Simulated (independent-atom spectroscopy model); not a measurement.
# X-ray reflectivity of CdTe / SiC

Simulated: specular X-ray reflectivity by Parratt recursion with Névot-Croce roughness and Henke factors; no beam divergence or background; θ is the grazing angle of incidence, not 2θ. Photon energy 17479.3 eV; layers from the top.

```tsv
layer	density (g/cm³)	thickness (nm)	roughness of its top (nm)
CdTe	5.21	6.72	0.88
SiC	3.21	substrate	0.39
```

(θ (°), log₁₀ R): (0.100, -0.03), (0.150, -0.79), (0.200, -1.43), (0.250, -2.10), (0.300, -2.89), (0.350, -3.47), (0.400, -3.45), (0.450, -3.54), (0.500, -3.83), (0.550, -4.37), (0.600, -5.44), (0.650, -5.76), (0.700, -5.20), (0.750, -5.20), (0.800, -5.45), (0.850, -5.92), (0.900, -6.47), (0.950, -6.51), (1.000, -6.42), (1.050, -6.49), (1.100, -6.67), (1.150, -6.90), (1.200, -7.09), (1.250, -7.23), (1.300, -7.34), (1.350, -7.48), (1.400, -7.64), (1.450, -7.80), (1.500, -7.95), (1.550, -8.11), (1.600, -8.26), (1.650, -8.41), (1.700, -8.57), (1.750, -8.73), (1.800, -8.89)

The reflectivity stays below one half from 0.15° on. Away from its ends the grid shows 2 minima deeper than 0.02 in log₁₀ R, and log₁₀ R is -8.9 at 1.8°.
